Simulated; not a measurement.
Question: Each is relaxed and computed with PBE in a plane-wave PAW code. Which is the only metal?
(A) AlP, P6_222 (Al on 3d, P on 3c)
(B) ZnIn2O4, I-4 (In on 2b, In on 2d, Zn on 2a, O on 8g)
(C) InP, P6_422 (In on 3c, P on 3d)
(D) BP, Pm-3n (B on 6d, P on 6c)

Answer: C, InP, P6_422 (In on 3c, P on 3d). InP: metal; AlP: gap 0.95 eV (indirect); ZnIn2O4: gap 0.88 eV (direct); BP: gap 0.63 eV (indirect). Constructed cells (a structure type filled with these elements, in neither database checked): ZnIn2O4, I-4 (In on 2b, In on 2d, Zn on 2a, O on 8g); InP, P6_422 (In on 3c, P on 3d). Typed or built starts, not in the databases checked: AlP, P6_222 (Al on 3d, P on 3c); BP, Pm-3n (B on 6d, P on 6c). Not the usual ambient phase: InP, P6_422 (In on 3c, P on 3d); AlP, P6_222 (Al on 3d, P on 3c); BP, Pm-3n (B on 6d, P on 6c). All cells were relaxed under the symmetry of their starts (and spin orders); stability against distortions was not tested throughout. Scalar-relativistic: spin–orbit coupling is off unless named, which matters more the heavier the elements.

Potentials: the earlier of the program's two PAW sets.
